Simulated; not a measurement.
**Y2Al3N5 and its competing phases**

These are results of DFT PBE, scalar-relativistic, plane waves, PAW, not measurements. All cells share a 420 eV cutoff and Γ-centred k meshes spaced at most about 0.3 Å⁻¹ (2π included). No spin polarisation.

Formation energies are uncorrected and refer to the elements' standard structures at the same level (N₂ as a molecule).

Temperature and zero-point effects are left out.

The competitors are the elements and 11 reference phases of this chemical system (from databases or known types, among them AlN, Y2Al, Y2AlN3, Y3Al, Y3Al2, Y5Al3, YAl, YAl2), relaxed at the same level; other known phases may be missing.

The candidate was reached from: Y and Al ordered on rock salt sites.

```yaml
crystal:
  lattice:
    - [-1.63919, 1.63919, 10.73288]
    - [1.63919, -1.63919, 10.73288]
    - [1.63919, 1.63919, -10.73288]
  atoms:
    - { symbol: Y, position: [0.81023, 0.81023, 0.00000] }
    - { symbol: Y, position: [0.18977, 0.18977, 0.00000] }
    - { symbol: Al, position: [0.41093, 0.41093, 0.00000] }
    - { symbol: Al, position: [0.00000, 0.00000, 0.00000] }
    - { symbol: Al, position: [0.58907, 0.58907, 0.00000] }
    - { symbol: N, position: [0.91332, 0.91332, 0.00000] }
    - { symbol: N, position: [0.50000, 0.50000, 0.00000] }
    - { symbol: N, position: [0.08668, 0.08668, 0.00000] }
    - { symbol: N, position: [0.68706, 0.68706, 0.00000] }
    - { symbol: N, position: [0.31294, 0.31294, 0.00000] }
```

The lowest competing mixture at this composition:

| phase | space group | source | share of atoms | ΔE_f (eV/atom) |
| --- | --- | --- | --- | --- |
| AlN | P6_3mc (No. 186) | COD | 0.6000 | -1.368 |
| YN | Fm-3m (No. 225) | textbook type | 0.4000 | -1.699 |

Problem. What are the hull's energy here, the candidate's formation energy and its margin?

Solution. The hull lies at -1.500 eV/atom, the weighted sum of the last column. The candidate has -1.129 eV/atom, which is 0.37 eV/atom above it. The candidate matches no cell in the subsets of the Crystallography Open Database and the Materials Project at hand. A phase this far over the hull is unlikely to be made.
